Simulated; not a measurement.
MnPd:
```yaml
crystal:
  lattice:
    - [3.97313, 0.00000, 0.00000]
    - [0.00000, 3.97313, 0.00000]
    - [0.00000, 0.00000, 3.70303]
  atoms:
    - { symbol: Mn, position: [0.00000, 0.00000, 0.00000], spin: 3.9 }
    - { symbol: Pd, position: [0.50000, 0.00000, 0.50000] }
    - { symbol: Mn, position: [0.50000, 0.50000, 0.00000], spin: -3.9 }
    - { symbol: Pd, position: [0.00000, 0.50000, 0.50000] }
```

Relaxed with PBE.

Task: Which orbitals make up the states near the Fermi level in DFT-PBE with PAW potentials?

Result: Within 0.5 eV of the Fermi level: Mn 3d 71 %, Pd 4d 9 %, outside the projected shells 16 %. Projections are on Löwdin-orthogonalised atomic valence shells; empty p or d shells of many metals are not among them.

Task: Tabulate the density of states.

Result: States/eV per cell of 4 atoms, in 0.25 eV bins, energy from the Fermi level.

```csv
E (eV),total,Pd 4d,Mn 3d,Mn 4s
-7.85,0.23,0.00,0.00,0.20
-7.60,0.30,0.00,0.00,0.27
-7.35,0.36,0.01,0.00,0.32
-7.10,0.43,0.02,0.01,0.37
-6.85,0.52,0.03,0.01,0.43
-6.60,0.63,0.06,0.02,0.48
-6.35,0.81,0.12,0.04,0.57
-6.10,1.12,0.31,0.10,0.60
-5.85,2.69,1.40,0.37,0.77
-5.60,3.33,1.90,0.51,0.77
-5.35,6.70,4.18,1.37,0.89
-5.10,8.11,5.49,2.03,0.30
-4.85,8.18,5.56,2.30,0.09
-4.60,7.77,5.26,2.24,0.07
-4.35,5.96,4.06,1.66,0.08
-4.10,6.10,3.99,1.83,0.12
-3.85,8.04,5.13,2.50,0.19
-3.60,6.97,4.16,2.34,0.23
-3.35,6.78,3.69,2.66,0.18
-3.10,8.38,5.16,2.83,0.19
-2.85,8.59,4.21,3.90,0.29
-2.60,9.77,4.65,4.57,0.20
-2.35,10.31,5.10,4.65,0.16
-2.10,5.38,2.76,2.26,0.13
-1.85,3.53,1.79,1.29,0.24
-1.60,4.66,2.05,1.71,0.57
-1.35,5.60,2.70,2.09,0.44
-1.10,2.81,1.11,1.06,0.31
-0.85,0.81,0.12,0.30,0.15
-0.60,0.35,0.03,0.15,0.07
-0.35,0.28,0.02,0.11,0.05
-0.10,0.37,0.04,0.13,0.04
0.15,2.08,0.19,1.35,0.06
0.40,11.59,1.11,8.65,0.30
0.65,12.01,1.50,8.85,0.28
0.90,5.30,0.47,4.37,0.10
1.15,4.07,0.29,3.29,0.17
1.40,2.92,0.22,2.18,0.16
1.65,1.66,0.12,1.04,0.13
1.90,1.23,0.06,0.62,0.15
2.15,1.14,0.05,0.51,0.15
2.40,1.16,0.06,0.46,0.14
2.65,1.73,0.09,0.62,0.21
2.90,1.55,0.07,0.45,0.16
3.15,1.29,0.05,0.31,0.12
3.40,1.18,0.04,0.24,0.10
3.65,1.08,0.03,0.18,0.08
3.90,0.99,0.03,0.14,0.07
4.15,0.90,0.02,0.11,0.05
4.40,0.82,0.02,0.09,0.04
4.65,0.74,0.01,0.07,0.03
```

Space group P4/mmm (L1₀ or tetragonal B2). The workflow started from an entry of the Crystallography Open Database (COD), which files this formula under 2 space groups. Whether it is the stable phase at ambient conditions was not checked. The PBE relaxation kept the symmetry of its start, as lowered by the spin order; whether a distortion lowers the energy is not shown. The final state is antiferromagnetic, chosen from 5 collinear starts compared on coarse meshes (ties went to the first, and starts can fall back to one state), not a proven ground state. Scalar-relativistic: spin–orbit coupling is off unless named, which matters more the heavier the elements.

Potentials: the later of the program's two PAW sets.
